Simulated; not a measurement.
Relaxed-ion elastic tensor of MgInGaO₄ in space group R3m (No. 160; Pearson symbol hR7) in GPa (Voigt order), the unnamed program at the PBEsol level (PAW); density 5.55 g/cm³, 11.67 Å³ per atom.

```json
[
 {"": "1", "1": "242", "2": "133", "3": "111", "4": "-10.2", "5": "0.0", "6": "0.0"},
 {"": "2", "1": "133", "2": "242", "3": "111", "4": "10.2", "5": "0.0", "6": "0.0"},
 {"": "3", "1": "111", "2": "111", "3": "238", "4": "0.0", "5": "0.0", "6": "0.0"},
 {"": "4", "1": "-10.2", "2": "10.2", "3": "0.0", "4": "67.2", "5": "0.0", "6": "0.0"},
 {"": "5", "1": "0.0", "2": "0.0", "3": "0.0", "4": "0.0", "5": "67.2", "6": "-10.2"},
 {"": "6", "1": "0.0", "2": "0.0", "3": "0.0", "4": "0.0", "5": "-10.2", "6": "54.3"}
]
```

Problem. Is the crystal mechanically stable?

Solution. Yes: the smallest eigenvalue of C is 48.7 GPa.

Problem. Work out the Voigt, Reuss and Hill averages.

Solution. K_V = 159, K_R = 159, K_H = 159; G_V = 62.1, G_R = 60.0, G_H = 61.0 GPa.

Problem. Give Young's modulus, Poisson's ratio, Pugh's ratio and the universal anisotropy index.

Solution. E = 9KG/(3K + G) = 162 GPa; ν = 0.33; K/G = 2.61 (ductile by the Pugh limit of 1.75); A_U = 5G_V/G_R + K_V/K_R − 6 = 0.18.

Problem. Estimate the sound speeds and the Debye temperature.

Solution. v_l = √((K + 4G/3)/ρ) = 6580 m/s, v_t = √(G/ρ) = 3320 m/s, mean 3720 m/s; Θ = (h/k)(3n/4πV)^(1/3) v_m = 488 K.

Problem. Solve the Christoffel equation for the three sound speeds along x, y, z.

Solution. Eigenvalues of C_ijkl n_j n_l equal ρv² (piezoelectric stiffening left out). In km/s, slowest first: x 2.96, 3.62, 6.60; y 3.13, 3.46, 6.61; z 3.48, 3.48, 6.55.

Problem. How much does each axis shrink under pressure?

Solution. Linear compressibilities β_i = Σ_j S_ij (j = 1 to 3): x 2.0, y 2.0, z 2.4 per TPa.

The cell is a constructed one: a structure type filled with these elements; neither database checked (COD, Materials Project) lists it. Whether it is the stable phase at ambient conditions was not checked. Symmetry was held in the PBEsol relaxation; of distortions, only those at the zone centre were tested.

Potentials: the earlier of the program's two PAW sets. The files were generated under PBE; for other functionals the program regenerates the frozen cores, and for LDA and PBEsol the local potential too.
